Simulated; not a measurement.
Input:

Input:
```yaml
crystal:
  lattice:
    - [0.0, 2.7240902697, 2.7240902697]
    - [2.7240902697, 0.0, 2.7240902697]
    - [2.7240902697, 2.7240902697, 0.0]
  atoms:
    - { symbol: Cu, position: [0.0, 0.0, 0.0] }
    - { symbol: Cl, position: [0.75, 0.75, 0.75] }
kpoints:
  mp_grid: { grid: [7, 7, 7] }
  band_path:
    path:
      - [[0.0, 0.0, 0.0], [0.5, 0.0, 0.5], [0.625, 0.25, 0.625]]  # Γ-X-U
      - [[0.375, 0.375, 0.75], [0.0, 0.0, 0.0], [0.5, 0.5, 0.5], [0.5, 0.25, 0.75], [0.5, 0.0, 0.5]]  # K-Γ-L-W-X
    npoints: 5
hamiltonian:
  xc: hse06
  pseudopotentials: { kind: paw }
scf:
  n_extra_bands: 8
  occupations: { method: fixed }
checkpoint: { write: static.run }
output:
  forces: true
  stress: true
  eigenvalues: true
  dos:
    e_range: [-15.0, 12.0]
    de: 0.05
    projected: { site_lists: { cell: [Cl, Cu] } }
```

Output (shortened):

```
WARN output.stress: scf.convergence.dr2_threshold = 1e-7 eV (the SCF's general default) is looser than the 2e-10 eV advised for a printed stress (1e-10 eV for …
WARN output.stress: scf.exx.energy_threshold = 1e-6 eV is looser than the 2e-8 eV advised for a stress under a hybrid functional (1e-8 eV for each atom of the …
Pseudopotential: Cu, paw, valence charge 19
Pseudopotential: Cl, paw, valence charge 7
Functional definition: HSE06
davidson cushion auto → on  (no smearing: the cushion is to keep the highest requested band from converging to the state above it …
Crystal: 2 atoms, lattice volume = 40.429 Å³
Basis set: ecut = 420 eV, 749 PW (Γ), exchange–correlation on 54×54×54 points (8 copies of the dense FFT grid, shifted against one another)
Bands: 21, of which v1, the nominal top of the filled ones, is band 13 counted from 1 (12 counted from 0)
Symmetry: 24 space group operations
Space group: F-43m (ITA 216), of the structure as read, at distance tolerance 3.4e-5 Å
k-points: 20 of 343 (time reversal used)
SCF iter   1: F=—  HF=-7705.430050 eV  |F-HF|=—  |Δ(HF+E_count)|=         —  Δρ=7.76e-4  dr2=1.96e-4  ethr=1.77e-3  ⟨swp⟩=7.8  Hψ=2169  notcnv=0
preconditioner: auto → none
SCF iter   2: F=—  HF=-7705.430251 eV  |F-HF|=—  |Δ(HF+E_count)|=   2.01e-4  Δρ=7.67e-4  dr2=1.27e-4  ethr=7.53e-7  ⟨swp⟩=4.0  Hψ=1534  notcnv=0
SCF iter   3: F=—  HF=-7705.430263 eV  |F-HF|=—  |Δ(HF+E_count)|=   1.21e-5  Δρ=3.90e-4  dr2=4.28e-5  ethr=4.87e-7  ⟨swp⟩=3.0  Hψ=1149  notcnv=0
iter 4 solved again at ethr=1.23e-8 eV; its pass at ethr=1.65e-7 eV (dr2=3.21e-6 eV) is discarded
SCF iter   4: F=-7705.430272 eV  HF=-7705.430266 eV  |F-HF|=5.81e-6  |Δ(HF+E_count)|=   2.98e-6  Δρ=1.10e-4  dr2=3.08e-6  ethr=1.23e-8  ⟨swp⟩=2.6  Hψ=2061  notcnv=0
SCF 1 stopped early in 4 iterations: F = -7705.430272 eV  dr2 = 3.08e-6
Crystal: 2 atoms, lattice volume = 40.429 Å³
Exchange kernel: α = 0.2500, screened, ω = 0.2079 Å⁻¹, Wigner–Seitz truncation, v(0) = 1046.8875 eV·Å³, q-mesh 7×7×7, nearest image of the exchange supercell L …
Frozen-core exchange: fock
SCF iter   1: F=—  HF=-7705.609402 eV  |F-HF|=—  |Δ(HF+E_count)|=         —  Δρ=3.69e-2  dr2=3.73e-1  ethr=1.19e-7  ⟨swp⟩=7.5  Hψ=2424  notcnv=0
preconditioner: auto → none
SCF iter   2: F=—  HF=-7705.606259 eV  |F-HF|=—  |Δ(HF+E_count)|=   3.14e-3  Δρ=2.86e-2  dr2=2.29e-1  ethr=1.19e-7  ⟨swp⟩=6.2  Hψ=2211  notcnv=0
SCF iter   3: F=—  HF=-7705.529241 eV  |F-HF|=—  |Δ(HF+E_count)|=   7.70e-2  Δρ=6.18e-3  dr2=1.21e-2  ethr=1.19e-7  ⟨swp⟩=5.2  Hψ=2023  notcnv=0
SCF iter   4: F=—  HF=-7705.539883 eV  |F-HF|=—  |Δ(HF+E_count)|=   1.06e-2  Δρ=3.01e-3  dr2=2.74e-3  ethr=1.19e-7  ⟨swp⟩=4.5  Hψ=1771  notcnv=0
SCF iter   5: F=—  HF=-7705.539360 eV  |F-HF|=—  |Δ(HF+E_count)|=   5.22e-4  Δρ=2.00e-4  dr2=2.97e-5  ethr=1.19e-7  ⟨swp⟩=4.0  Hψ=1632  notcnv=0
SCF iter   6: F=—  HF=-7705.539520 eV  |F-HF|=—  |Δ(HF+E_count)|=   1.59e-4  Δρ=2.73e-4  dr2=2.74e-5  ethr=4.66e-8  ⟨swp⟩=4.0  Hψ=1425  notcnv=0
SCF iter   7: F=-7705.539510 eV  HF=-7705.539510 eV  |F-HF|=2.70e-7  |Δ(HF+E_count)|=   9.37e-6  Δρ=3.98e-5  dr2=1.12e-6  ethr=4.66e-8  ⟨swp⟩=3.0  Hψ=1196  notcnv=0
SCF 2 stopped early in 7 iterations: F = -7705.539510 eV  dr2 = 1.12e-6
hybrid outer 1: dexx = +1.331e-2 eV, tail = 6.34e-5 eV
Crystal: 2 atoms, lattice volume = 40.429 Å³
Exchange kernel: α = 0.2500, screened, ω = 0.2079 Å⁻¹, Wigner–Seitz truncation, v(0) = 1046.8875 eV·Å³, q-mesh 7×7×7, nearest image of the exchange supercell L …
Frozen-core exchange: fock
SCF iter   1: F=—  HF=-7705.539329 eV  |F-HF|=—  |Δ(HF+E_count)|=         —  Δρ=1.38e-4  dr2=4.96e-6  ethr=1.22e-6  ⟨swp⟩=3.0  Hψ=986  notcnv=0
preconditioner: auto → none
SCF iter   2: F=—  HF=-7705.539329 eV  |F-HF|=—  |Δ(HF+E_count)|=   5.49e-7  Δρ=1.94e-5  dr2=6.84e-8  ethr=1.42e-8  ⟨swp⟩=3.1  Hψ=1243  notcnv=0
SCF iter   3: F=—  HF=-7705.539329 eV  |F-HF|=—  |Δ(HF+E_count)|=   2.50e-7  Δρ=6.03e-6  dr2=2.72e-8  ethr=1.10e-10  ⟨swp⟩=4.2  Hψ=1413  notcnv=0  defer=1
SCF iter   4: F=-7705.539329 eV  HF=-7705.539329 eV  |F-HF|=4.90e-9  |Δ(HF+E_count)|=   1.23e-8  Δρ=3.25e-6  dr2=3.12e-9  ethr=7.97e-11  ⟨swp⟩=3.0  Hψ=1129  notcnv=0
SCF 3 converged in 4 iterations: F = -7705.539329 eV  dr2 = 3.12e-9
  Residual-converged pass: ⟨swp⟩=3.0  Hψ=865  notcnv=0  max |occ|·‖R‖ = 2.4e-6 eV (tolerance 2.4e-6 eV)  dr2=3.22e-9  dr2_onsite=2.88e-9  max |Δocc| = 0.0e0
hybrid outer 2: dexx = +3.493e-7 eV, tail = 5.31e-8 eV, Δε = 6.55e-3 eV (about 2.85e-4 eV left of the loop's levels)
NSCF: frozen V_eff on 32 k-points
hybrid SCF converged: 2 outer / 11 inner (+4 warm-up), last move |dexx| = 3.49e-7 eV, tail = 5.31e-8 eV
Stability not checked (fock_operator)
Free energy (F): -7705.539329 eV
Frozen-core exchange: fock
Harris-Foulkes:  -7705.539329 eV  (|F-HF|=4.90e-9)
Internal energy: -7705.539329 eV  (E = F + TS)
E sigma→0 (E₀):  -7705.539329 eV
Fermi energy:    5.801596 eV
--- Per-component energies (eV) ---
  E_band       = -589.913431
  E_kinetic    = 462.454044
  E_local      = -5928.418113  (includes V_loc(G=0)·N_el)
  E_nonlocal   = 447.568921
  E_hartree    = 2619.878829
  E_xc         = -155.138625
  E_vxc        = -185.626864  (∫ρ·V_xc dr)
  E_exx        = -125.042143  (= α·E_x^exact, valence–valence)
  E_paw        = -2260.443404  (= ΣΔE_a)
  E_vpaw       = -375.570972  (= ΣTr[D̂ρ^β])
  E_aug_tail   = 0.000394  (compensation charges beyond the density's cutoff)
  E_ewald      = -2766.062813
  E_core_change = -0.336416  (= ΣΔE_core)
  E_smearing   =  0.000000  (= −TS)
  E_closure    = -0.000003  (closes the sum)
  Σ components = -7705.539329   (vs F -7705.539329, Δ=-9.09e-13)
  [band-id]    e_kinetic+e_local+e_nonlocal+2·e_hartree+e_vxc+2·e_exx+e_vpaw+e_augmentation_tail = -589.919218   (vs E_band -589.913431, Δ=-5.79e-3)
--- Forces (eV/Å), atoms counted from 1 ---
  atom   1  Cu     0.00000000     0.00000000     0.00000000
  atom   2  Cl     0.00000000     0.00000000     0.00000000
  max |Σ_I F_I| component: 1.41e-16 eV/Å
--- Stress (GPa, compression-positive) ---
       -0.004668       0.000000       0.000000
        0.000000      -0.004668       0.000000
        0.000000       0.000000      -0.004668
  P = ⅓ Tr σ = -0.0047 GPa (-0.047 kbar)
--- Band table (eV; the first three rows and the last of 20) ---
  k-point 0: bands = ["-109.9627", "-65.8469", "-65.8469", "-65.8469", "-11.9956", "0.9693", "0.9693", "0.9693", "4.0442", "4.0442", "5.8016", "5.8016", "5.8016", "8.1494", "14.4633", "14.4633", "14.4633", "19.3249", "19.3249", "20.5394", "22.2439"]
  k-point 1: bands = ["-109.9629", "-65.8470", "-65.8470", "-65.8470", "-11.9147", "0.6637", "0.9861", "0.9861", "4.0347", "4.0347", "5.3400", "5.6924", "5.6924", "8.9152", "14.0246", "14.7239", "14.7239", "18.6895", "18.6895", "20.7488", "22.1845"]
  k-point 2: bands = ["-109.9629", "-65.8470", "-65.8470", "-65.8469", "-11.7249", "0.0316", "1.0199", "1.0199", "4.0445", "4.0445", "4.6527", "5.4375", "5.4375", "10.0991", "13.7478", "14.9911", "14.9911", "18.7270", "18.7270", "19.7639", "24.6666"]
  k-point 19: bands = ["-109.9628", "-65.8471", "-65.8469", "-65.8466", "-11.4028", "0.0324", "0.3153", "0.9965", "3.8766", "4.0414", "4.2638", "4.4278", "4.8441", "12.4076", "12.9998", "14.9627", "16.0417", "18.6797", "20.3659", "22.1665", "22.7076"]
```

Cost: about 5 core-minutes (a rough figure) on shared cores.

The cell was relaxed with HSE06 under the symmetry of its start. No spin polarisation was allowed.

Potentials: the later of the program's two PAW sets.

The program is a plane-wave DFT code.
